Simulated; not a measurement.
YN (rock salt, Fm-3m) under volume change, r²SCAN in a plane-wave PAW code, scaled uniformly.

```
V (Å³/atom)  E − E(relaxed) (meV/atom)  P (GPa)  gap on the k-mesh (eV)
-----------  -------------------------  -------  ----------------------
13.348                            73.9    19.46                    0.40
13.788                            31.1    11.94                    0.47
14.228                             7.4     5.50                    0.53
14.668                             0.0     0.00                    0.58
15.108                               …        …                       …
15.548                               …        …                       …
15.988                            54.2   -12.20                    0.71
```

Task: Fill in the missing entries.

Result: 
- 15.108, E − E(relaxed) (meV/atom): 6.6
- 15.108, P (GPa): -4.71
- 15.108, gap on the k-mesh (eV): 0.63
- 15.548, E − E(relaxed) (meV/atom): 25.3
- 15.548, P (GPa): -8.75
- 15.548, gap on the k-mesh (eV): 0.67

Task: What does a third-order Birch–Murnaghan fit give for V₀, B₀ and B′?

Result: V₀ = 14.67 Å³/atom, B₀ = 169 GPa, B′ = 4.2.

Task: How does the gap respond to pressure near equilibrium?

Result: dE_g/d ln V ≈ 1.7 eV, so dE_g/dP = −(dE_g/d ln V)/B₀ ≈ -9.9 meV/GPa (for the gap sampled on this mesh).

The r²SCAN relaxation started from a hypothetical tenorite-type cell, whose symmetry was held, and ended in rock salt. The run is not spin-polarised. The volume change of -25 % in that relaxation goes with this change of structure. Scalar-relativistic: spin–orbit coupling is off unless named, which matters more the heavier the elements.

Potentials: the later of the program's two PAW sets.
